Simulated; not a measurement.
## YGe2N4 as a free-standing sheet: computed properties

YGe₂N₄:
```
CELL_PARAMETERS angstrom
      3.23190     0.00000     0.00000
     -1.61595     2.79891     0.00000
      0.00000     0.00000    41.00000
ATOMIC_POSITIONS crystal
  N  0.33333 0.66667 0.40786
  Ge 0.66667 0.33333 0.42186
  N  0.66667 0.33333 0.46720
  Y  0.00000 0.00000 0.50000
  N  0.33333 0.66667 0.53280
  Ge 0.33333 0.66667 0.57814
  N  0.66667 0.33333 0.59214
```
The run is spin-polarised; directions of the spins, atom by atom: 0 0 ↑ 0 ↑ 0 0.
Free-standing layer in the xy plane with vacuum along z and no interaction between images.

Method: plane-wave PAW PBE. Lattice and atoms are relaxed at this level; other levels are named.

**Structure**

- In-plane lattice = a = 3.232 Å
- Distance between the outermost nuclei = 7.56 Å

**Electronic structure**

- Electronic character: metallic
- Work function: 6.76 eV

**Magnetism**

Magnetic order: ferromagnetic
Net moment: 0.11 μB per atom

Space group P-3m1 (MA2Z4 (octahedral core, outer Z over the far inner Z)-type). The layer was typed in or built on a layer type; whether it exists free-standing was not checked. The PBE relaxation kept the symmetry of its start; whether a distortion lowers the energy is not shown. Spin order of the final state: ferromagnetic, the only order run, not a proven ground state. The moment sits mainly on the two inner N atoms, not on Y; whether antiparallel moments on these two would lie lower is not shown. No Hubbard U is applied.

Potentials: the later of the program's two PAW sets.
